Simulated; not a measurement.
Data:

TiO2:
```cif
data_O16Ti8
_chemical_formula_sum 'Ti8 O16'
_space_group_name_H-M_alt 'Pbca'
_space_group_IT_number 61
_space_group_name_Hall '-P 2ac 2ab'
_cell_length_a 5.11905
_cell_length_b 9.16956
_cell_length_c 5.43977
_cell_angle_alpha 90.000
_cell_angle_beta 90.000
_cell_angle_gamma 90.000
loop_
_atom_site_label
_atom_site_type_symbol
_atom_site_symmetry_multiplicity
_atom_site_Wyckoff_symbol
_atom_site_fract_x
_atom_site_fract_y
_atom_site_fract_z
_atom_site_occupancy
Ti1 Ti 8 c 0.13797 0.37108 0.40478 1
O1 O 8 c 0.46470 0.26999 0.39074 1
O2 O 8 c 0.31578 0.48966 0.14846 1
```

This is the PBEsol-relaxed structure.

### Question
All from PBEsol (plane waves, PAW), unless another level is named. Estimate the formation energy from the elements (no fitted shifts).

### Answer
-3.08 eV/atom.

### Question
Give the HSE06 gap on the PBEsol cell.

### Answer
3.88 eV.

### Question
Give the hole effective mass.

### Answer
1.4, 1.4, 1.6 mₑ (principal values).

### Question
Next, the electron effective mass?

### Answer
0.57, 5.1, 11 mₑ (principal values).

### Question
Predict the weight of the valence-edge state by species (Voronoi cells).

### Answer
O 97 %, Ti 3 %.

### Question
Give the weight of the conduction-edge state by species (Voronoi cells).

### Answer
Ti 77 %, O 23 %.

The cell was relaxed with PBEsol under the symmetry of its start. The run is not spin-polarised. The references are the lowest solids computed at this level, not always the standard phases (solids in place of the gases).

Potentials: the earlier of the program's two PAW sets. The files were generated under PBE; for other functionals the program regenerates the frozen cores, and for LDA and PBEsol the local potential too.
